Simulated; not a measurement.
Data:

Starting cell, KNbO3 (tetragonal-perovskite type, space group P4mm):

```
CELL_PARAMETERS angstrom
      3.96956     0.00000     0.00000
      0.00000     3.96956     0.00000
      0.00000     0.00000     4.06633
ATOMIC_POSITIONS crystal
  Nb 0.50000 0.50000 0.44847
  K  0.00000 0.00000 0.93357
  O  0.50000 0.50000 0.90587
  O  0.50000 0.00000 0.40904
  O  0.00000 0.50000 0.40904
```

In this cell atom 1 (Nb, nearest neighbour O at 1.860 Å; its periodic images, 4.0 Å or more away, move with it) is moved by s along Cartesian [110], unit vector (0.707, 0.707, 0.000); all other atoms and the cell stay fixed.

These are PBEsol (plane waves to 420 eV, PAW, scalar-relativistic) values and carry that method's errors. k mesh 7×7×7 (Γ-centred), Fermi-Dirac smearing 0.05 eV. The energy includes the smearing's −TS. Left out: 4 of 11 points, with atoms too close for the PAW data. KNbO3 is run without spin polarisation. KNbO3 was relaxed with its symmetry unable to fall. This is a high-temperature form of KNbO3. ΔE is measured from the undisplaced structure.

The scan covers s from -0.336 to 0.336 Å in 7 points.

### Question
Is the energy the same for equal positive and negative displacements?

### Answer
Even: the same for both signs. With its periodic images moving along, the atom's site symmetry in this cell is 4mm.

### Question
What is the energy change at s = 0.336 Å?

### Answer
421 meV/cell.

### Question
What force acts on the atom along the line at s = -0.336 Å?

### Answer
4.39 eV/Å.

(A displaced cell: forces are minus the slopes of the energy, force constants its curvatures, and phonons follow from these.)
